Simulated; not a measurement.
YP:
```cif
data_PY
_chemical_formula_sum 'Y1 P1'
_space_group_name_H-M_alt 'P 1'
_space_group_IT_number 1
_cell_length_a 4.00949
_cell_length_b 4.00949
_cell_length_c 4.00949
_cell_angle_alpha 60.000
_cell_angle_beta 60.000
_cell_angle_gamma 60.000
loop_
_space_group_symop_operation_xyz
  'x, y, z'
loop_
_atom_site_label
_atom_site_type_symbol
_atom_site_fract_x
_atom_site_fract_y
_atom_site_fract_z
_atom_site_occupancy
Y1 Y 0.00000 0.00000 0.00000 1
P1 P 0.50000 0.50000 0.50000 1
```

Relaxed with PBE.

Problem. Decompose the optical modes at the zone centre into irreducible representations, and say which are infrared and Raman allowed.

Solution. Point group m-3m: Γ_opt = T1u. Infrared: T1u. Raman: none.

Problem. Assign frequencies (DFPT, PBE in a plane-wave PAW code).

Solution. T1u 239 cm⁻¹.

Space group Fm-3m (rock salt). The first step of the workflow began from a Materials Project structure, measured or hypothetical; the Crystallography Open Database files this formula in space group No. 225, but the cells were not matched. Whether it is the stable phase at ambient conditions was not checked. Symmetry was held in the PBE relaxation; of distortions, only those at the zone centre were tested. No spin polarisation was allowed. As this level gives no gap, phonon frequencies hold no LO–TO term and depend on the k-mesh and smearing (Fermi–Dirac, 0.1 eV here).

Potentials: the later of the program's two PAW sets.
